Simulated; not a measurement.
An input for a plane-wave PAW code:

```yaml
crystal:
  lattice:
    - [6.1802564269, 0.0, 0.0]
    - [0.0, 6.1947827015, 0.0]
    - [0.0, 0.0, 4.3762355572]
  atoms:
    - { symbol: Ra, position: [0.0, 0.0, 0.0] }
    - { symbol: Ra, position: [0.5, 0.5, 0.5] }
    - { symbol: F, position: [0.3119602594, 0.3114321904, 0.0] }
    - { symbol: F, position: [0.8119602594, 0.1885678096, 0.5] }
    - { symbol: F, position: [0.1880397406, 0.8114321904, 0.5] }
    - { symbol: F, position: [0.6880397406, 0.6885678096, 0.0] }
basis:
  ecutwfc: 600
  ecutrho_ratio: 5
kpoints:
  mp_grid: { grid: [4, 4, 6] }
hamiltonian:
  xc: pbe
scf:
  occupations: { method: gaussian, width: 0.05 }
output:
  forces: true
  stress: true
  eigenvalues: true
relax:
  f_tol: 0.01
  max_steps: 40
  cell: { stress_tol: 0.1, fix: [volume] }
```

The start was a prototype's sites filled with these elements. The Crystallography Open Database lists the compound in space group Fm-3m, so this is a trial structure.

Predict the main results.

Energy lowered by 0.1 meV/atom, pressure -1.4 GPa, gap on the mesh 5.29 eV (PBE, scalar-relativistic).

The output:

```
Pseudopotentials: kind: paw
Pseudopotential: Ra, paw, valence charge 20, recommended cutoff 540 eV (normal), Ra.paw
Pseudopotential: F, paw, valence charge 7, recommended cutoff 420 eV (normal), F.paw
Crystal: 6 atoms, lattice volume = 167.546 Å³
Basis set: ecut = 600 eV, 5569 PW (Γ), exchange–correlation on 120×120×80 points (8 copies of the dense FFT grid, shifted against one another)
Bands: 41, of which v1, the nominal top of the filled ones, is band 34 counted from 1 (33 counted from 0)
Symmetry: 8 space group operations
Space group: Pnnm (ITA 58), of the structure as read, at distance tolerance 5.5e-5 Å
k-points: 36 of 96
Initial density: superposition of atomic densities (chi_scale 0.1, normalization cell, long waves kept (reshape's long-wave potential 0.00 eV rms))
Initial wavefunctions: pseudopotential atomic-orbital guess
Functional: x = pbe(κ = 0.804, μ = 0.21951), c = pbe(β = 0.06672)
```

SCF trace (energy estimate counted from the last row; the run made several SCF loops, for ionic steps, more bands or searches for a lower state, numbered loop.iteration):
| iteration | ΔE (eV) | density residual (eV) |
| --- | --- | --- |
| 1.1 | -16.049 | 6.43e1 |
| 1.2 | -3.737 | 1.16e1 |
| 1.3 | -0.722 | 1.96e0 |
| 1.4 | -0.034 | 3.20e-1 |
| 1.5 | 0.011 | 8.49e-3 |
| 1.6 | 1.1e-03 | 6.59e-4 |
| 1.7 | 5.7e-04 | 1.75e-4 |
| 1.8 | 5.5e-04 | 1.73e-6 |
| 1.9 | 7.5e-04 | 4.16e-8 |
| 1.10 | 7.5e-04 | 2.80e-9 |
| 2.1 | -2.4e-04 | 1.89e-4 |
| 2.2 | -2.2e-04 | 5.00e-5 |
| 2.3 | 3.0e-06 | 2.44e-6 |
| 2.4 | 3.0e-06 | 2.95e-7 |
| 2.5 | 3.0e-06 | 1.78e-8 |
| 3.1 | -1.9e-04 | 4.28e-8 |
| 3.2 | 9.0e-06 | 1.81e-8 |
| 3.3 | 4.0e-06 | 3.20e-9 |
| 3.4 | 0.000 | 4.31e-10 |
| 3.5 | 0.000 | 8.69e-11 |

```
SCF converged after 5 iterations
Free energy (F): -33960.800225 eV
E sigma→0 (E₀):  -33960.800225 eV
Fermi energy:    4.860293 eV
--- Per-component energies (eV) ---
  E_band       = -1385.760364
  E_kinetic    = 1476.014247
  E_local      = -9441.668806  (includes V_loc(G=0)·N_el)
  E_nonlocal   = 1264.034246
  E_hartree    = 3612.545692
  E_xc         = -1518.974081
  E_vxc        = -802.221658  (∫ρ·V_xc dr)
  E_paw        = -23657.902860  (= ΣΔE_a)
  E_vpaw       = -1107.010434  (= ΣTr[D̂ρ^β])
  E_aug_tail   = 0.000740  (compensation charges beyond the density's cutoff)
  E_ewald      = -5694.849403
  E_smearing   =  0.000000  (= −TS)
--- Forces (eV/Å), atoms counted from 1 ---
  atom   1  Ra     0.00000000     0.00000000     0.00000000
  atom   2  Ra     0.00000000     0.00000000     0.00000000
  atom   3  F     -0.00343906    -0.00328601     0.00000000
  atom   4  F     -0.00343906     0.00328601     0.00000000
  atom   5  F      0.00343906    -0.00328601     0.00000000
  atom   6  F      0.00343906     0.00328601     0.00000000
--- Stress (GPa, compression-positive) ---
       -1.391114       0.000000       0.000000
        0.000000      -1.398376       0.000000
        0.000000       0.000000      -1.396310
  P = ⅓ Tr σ = -1.3953 GPa (-13.953 kbar)
--- Relaxed structure (2 steps of the walk, 2 accepted, 1 SCFs on fresh bases) ---
  F+E_penalty+E_count = -33960.80022489 eV   max|allowed force component| = 3.439e-3 eV/Å   (the final SCF, on the basis selected at the relaxed cell)
  cell:  # Å, volume = 167.5457 Å³
    - [6.19576, 0.0, 0.0]
    - [0.0, 6.20884, 0.0]
    - [0.0, 0.0, 4.35540]
  atoms:
    - { symbol: Ra, position: [0.0, 0.0, 0.0] }
    - { symbol: Ra, position: [0.5, 0.5, 0.50000] }
    - { symbol: F, position: [0.31193, 0.31149, 0.0] }
    - { symbol: F, position: [0.81193, 0.18851, 0.50000] }
    - { symbol: F, position: [0.18807, 0.81149, 0.50000] }
    - { symbol: F, position: [0.68807, 0.68851, 0.0] }
```

It took of the order of 3 core-minutes on a shared host.

Semilocal functionals underestimate band gaps, commonly by a third or more. No spin–orbit coupling, a notable omission for heavy elements.
